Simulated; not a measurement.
Question: Formation energy from PBE minus that from r²SCAN (eV/atom), each on its own relaxed cell (plane waves, PAW; no spin–orbit coupling, no Hubbard U), over 23 phases of the class «nitrides»: what sign and size do you expect?

Answer: Mean 0.20 eV/atom, median 0.22 eV/atom, mean absolute 0.20 eV/atom; eight in ten lie between 0.12 and 0.26 eV/atom, and 100 % are above zero.

Some cases that may be named, with their rank among the 23 from the lowest: Ta2SiN, P6_3/mmc (Si on 2d, Ta on 4f, N on 2a) 0.05 eV/atom (rank 1); Hf2SiN, P6_3/mmc (Si on 2d, Hf on 4f, N on 2a) 0.10 eV/atom (rank 2); Si3N4, P6_3/m (Si on 6h, N on 2d, N on 6h) 0.22 eV/atom (rank 12); HfN, rock salt 0.22 eV/atom (rank 13); AlN, rock salt 0.26 eV/atom (rank 21); LuAlN2, Pna2_1 (Lu on 4a, Al on 4a, N on 4a, N on 4a) 0.27 eV/atom (rank 22).

The phases are those computed here (of each formula those with measured values and the lowest at some level), not a balanced benchmark, and neither functional is the truth. Pairs that end in unlike spin orders or unlike minima (c/a over 6 % apart, 30 % for weakly bound crystals), magnets with 4f shells, solids of gases and phases set aside for tests are left out.

Typed or built starts, not in the databases checked: Ta2SiN, P6_3/mmc (Si on 2d, Ta on 4f, N on 2a); Hf2SiN, P6_3/mmc (Si on 2d, Hf on 4f, N on 2a); LuAlN2, Pna2_1 (Lu on 4a, Al on 4a, N on 4a, N on 4a). Not the usual ambient phase: AlN, rock salt. All cells were relaxed under the symmetry of their starts (and spin orders); stability against distortions was not tested throughout. Named crystals with no word on spin ran without spin polarisation. Spin–orbit coupling is left out wherever it is not named.

Potentials: the earlier of the program's two PAW sets.

The program is a plane-wave DFT code.

Formation energies count from the lowest solids of the elements computed at the same level, not from gases.
